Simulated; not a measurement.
Starting cell, Mg$_{2}$Ge (anti-fluorite):

```
Mg2Ge
1.0
    0.00000     3.21058     3.21058
    3.21058     0.00000     3.21058
    3.21058     3.21058     0.00000
Ge Mg
1 2
Direct
  0.00000   0.00000   0.00000
  0.25000   0.25000   0.25000
  0.75000   0.75000   0.75000
```

In each cell atom 2 (Mg, nearest neighbour Ge at 2.780 Å; its periodic images, 4.5 Å or more away, move with it) moves by s·(0.707, 0.707, 0.000) (along Cartesian [110]), the rest being held.

The numbers are results of PBE (plane waves to 420 eV, PAW, scalar-relativistic), not measurements. k mesh 7×7×7 (Γ-centred), Fermi-Dirac smearing 0.05 eV. E stands for the smeared free energy. Compression counts positive. As the smearing reaches across the gap at some points, energies and forces of such displacements shift with the k mesh and the smearing. F∥ is the force on the atom along that direction. F⊥ is the part of the force across the line. Mg2Ge was relaxed with its symmetry unable to fall. The PAW data are the program's earlier set. ΔE is measured from the undisplaced structure.

```csv
s (Å),ΔE (eV/cell),P (GPa),F∥ (eV/Å),|F⊥| (eV/Å)
-0.280,0.156,0.8,1.137,0.297
-0.224,0.099,0.5,0.896,0.188
-0.168,0.055,0.3,0.664,0.105
-0.112,0.025,0.1,0.439,0.046
-0.056,0.006,0.0,0.218,0.012
0.000,0.000,0.0,0.000,0.000
0.056,0.006,0.0,-0.218,0.012
0.112,0.025,0.1,-0.439,0.046
0.168,0.055,0.3,-0.664,0.105
0.224,0.099,0.5,-0.896,0.188
0.280,0.156,0.8,-1.137,0.297
```

Read from the data:

The energy at s = 0.280 Å is 156 meV/cell. The force along the line at s = -0.280 Å is 1.14 eV/Å and the force constant k = d²E/ds² at s = 0 (finite differences) is 3.89 eV/Å². Symmetry of the curve: even: the same for both signs. Shape of the curve: a single well with its minimum at or next to zero displacement. Harmonic estimate at the end of the scan: ½ks² = 153 meV/cell against the computed 156 meV/cell, so the well is close to harmonic there.

(A displaced cell: forces are minus the slopes of the energy, force constants its curvatures, and phonons follow from these.)
